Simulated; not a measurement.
**CsCl-type AcAs**

The computed numbers are results of PBEsol, scalar-relativistic (no spin polarisation) in a plane-wave PAW code at 600 eV, Γ-centred 8×8×8 mesh, 0.05 eV Gaussian smearing. The datasets are the program's generated set soft_2.

```
Ac As
1.0
     3.81175    0.00000    0.00000
     0.00000    3.81175    0.00000
     0.00000    0.00000    3.81175
Ac As
1 1
Direct
  0.00000 0.00000 0.00000
  0.50000 0.50000 0.50000
```

The start was a prototype's sites filled with these elements, not a measured cell.

Question: Which orbitals carry the states at the Fermi level, and how many states are there?

Answer: Within 0.1 eV of it: As 4p 46 %, Ac 6d 39 %, Ac 5f 10 % (shares among the projected shells). The density of states at the Fermi level is about 0.51 states/eV per cell, averaged over 0.3 eV.

Density of states (tetrahedra, averaged over 0.3 eV; states/eV per cell of 2 atoms; energy in eV from the Fermi level):

```csv
E (eV),DOS
-4.60,0.0
-4.30,0.0
-4.00,0.2
-3.70,0.5
-3.40,1.0
-3.10,1.7
-2.80,2.6
-2.50,1.6
-2.20,1.2
-1.90,1.3
-1.60,1.7
-1.30,1.6
-1.00,1.5
-0.70,1.8
-0.40,2.7
-0.10,0.7
0.20,0.6
0.50,1.0
0.80,1.5
1.10,1.5
1.40,0.9
1.70,0.7
2.00,0.7
2.30,0.9
2.60,1.4
2.90,2.6
3.20,3.6
3.50,2.7
3.80,2.9
4.10,3.6
4.40,4.4
4.70,3.9
5.00,3.5
5.30,3.7
5.60,4.8
5.90,8.8
```

Formal charges Ac³⁺, As³⁻ balance and leave closed shells on every ion, yet the run finds no gap: the anions' valence bands overlap the cations' empty bands by 0.6 eV on the mesh. A better functional would shrink the overlap, but with one this large it would likely leave a semimetal or metal.

For elements this heavy, spin–orbit coupling would shift levels and gaps; it isn't included here.

Time and hardware: the PBEsol single point behind this (2 atoms in its input) needed 17 s of wall time on 4 threads (processor not recorded). The program was a development build.
